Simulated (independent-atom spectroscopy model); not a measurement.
**Ion backscattering of Pr₇Pd₃**

Material: Pr₇Pd₃, density 7.215 g/cm³ (from a DFT-relaxed cell). Calculated for a thin film: kinematic factor at the mean atomic weight, Rutherford cross section in the laboratory frame with L'Ecuyer screening, area = atoms × cross section. Energy loss, isotope splitting and nuclear resonances are left out, resolution is ideal, and atoms about as light as the ion give no peak.

Input settings:

```yaml
task: "rbs"
elements: ["Pr", "Pd"]
counts: [7, 3]
density: 7.215   # g/cm^3
ion: "He"
ion_energy: 2.0   # MeV
scattering_angle: 170   # deg
```

Conditions: 2 MeV ⁴He ions, scattering angle 170°.

| energy (keV) | assignment | relative intensity | kinematic factor | cross section (b/sr) |
| --- | --- | --- | --- | --- |
| 1722 | Pd | 26.1 | 0.8612 | 2.75 |
| 1787 | Pr | 100.0 | 0.8933 | 4.52 |

Question: How do the shares of the listed intensity compare with the atomic fractions?

Answer: Pr: 79.3 % of the intensity, 70.0 % of the atoms; Pd: 20.7 % of the intensity, 30.0 % of the atoms. The Rutherford cross section grows roughly as Z².
